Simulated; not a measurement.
The relaxed structure here is a generated cell of PbSe: the first start was made by a random draw of sites in a space group, and the end was not matched to a known phase here, so it may be hypothetical. Known forms of PbSe include space group No. 225.

A relaxed structure of PbSe. These are r2SCAN (plane waves to 500 eV, PAW, scalar-relativistic) values and carry that method's errors.

```cif
data_PbSe
_chemical_formula_sum 'Pb1 Se1'
_space_group_name_H-M_alt 'P 1'
_space_group_IT_number 1
_cell_length_a 4.29956
_cell_length_b 4.29956
_cell_length_c 3.15505
_cell_angle_alpha 90.000
_cell_angle_beta 90.000
_cell_angle_gamma 90.000
loop_
_space_group_symop_operation_xyz
  'x, y, z'
loop_
_atom_site_label
_atom_site_type_symbol
_atom_site_fract_x
_atom_site_fract_y
_atom_site_fract_z
_atom_site_occupancy
Pb1 Pb 0.00000 0.00000 0.00000 1
Se1 Se 0.50000 0.50000 0.00000 1
```

### Question
Find the space group and the Wyckoff positions (tolerance 0.01 Å).

### Answer
Space group P4/mmm (No. 123); a = 4.300 Å, b = 4.300 Å, c = 3.155 Å, α = 90.00°, β = 90.00°, γ = 90.00°

```csv
atom,site,symmetry,x,y,z
Pb,1a,4/mmm,0.0000,0.0000,0.0000
Se,1c,4/mmm,0.5000,0.5000,0.0000
```

### Question
Give the shortest distances between elements (the closest pairs, up to four, under 3.6 Å).

### Answer
Pb–Se 3.04 Å; Pb–Pb 3.16 Å; Se–Se 3.16 Å.

| Quantity | Result |
|---|---|
| Volume per atom | 29.16 Å³ |
| Band gap | zero (metallic) |
| Density of states at the Fermi level | about 0.43 states/eV/atom (0.05 eV Fermi–Dirac broadening, 11×11×15 k-mesh) |

No spin polarisation in the result.

The run could not lose the symmetry of its start, so the end can be a saddle point.
